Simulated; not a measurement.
**²⁰⁹Bi nuclear quadrupole resonance in BiTe under strain**

Cell: a structure deposited in the COD, relaxed with PBE at fixed cell and then changed (z stretched by 1 %, ions relaxed).

```
CELL_PARAMETERS angstrom
0.00000 3.23500 3.26735
3.23500 0.00000 3.26735
3.23500 3.23500 0.00000
ATOMIC_POSITIONS crystal
Bi 0.00000 0.00000 0.00000
Te 0.50000 0.50000 0.50000
```

Sites (sets of like atoms) are named by element and the number of their first atom in this list.

Method: Kohn–Sham DFT, PBE, plane waves and PAW, scalar-relativistic, 420 eV cutoff, Γ-centred 13×13×13 k-points, Fermi–Dirac smearing 0.05 eV.

²⁰⁹Bi: I = 9/2, Q = -516.0 mb (year-2017 value). Static lattice, zero field.

Problem. The simulated lines lie at 1.35, 2.70, 4.05, 5.40 MHz. What are |C_Q|, η and |V_zz| at Bi?

Solution. For I = 9/2 and η = 0 the lines are |C_Q|/24 times 1, 2, 3 and 4; η shifts the lowest up most. Here |C_Q| = 32.4 MHz, η = 0.00 and |V_zz| = 2.60 × 10²¹ V/m². The calculation gives V_zz negative; the lines don't show the sign. The site has 6 Te at 3.23–3.27 Å.

An axis of threefold or higher order runs through Bi, so V_zz lies along it and η is zero.

With no gap above 0.1 eV, as in a metal, the gradients can converge slowly in k. Spin–orbit coupling is left out, which by the program's warning shifts gradients at and beside heavy atoms such as Bi by some per cent, and by up to a factor of two. Newer work puts Q(²⁰⁹Bi) near −420 mb, which would lower these couplings by about a fifth.

The relaxation (1 step) took 16 s of wall time (15 s of CPU time) and 0.61 GiB at its peak, on 1 thread of Intel Xeon Platinum 8488C (Sapphire Rapids) (x86_64; 16 cores open to the job, memory cap 3.0 GiB, no GPU), a shared host with a load of 0.3 a core.
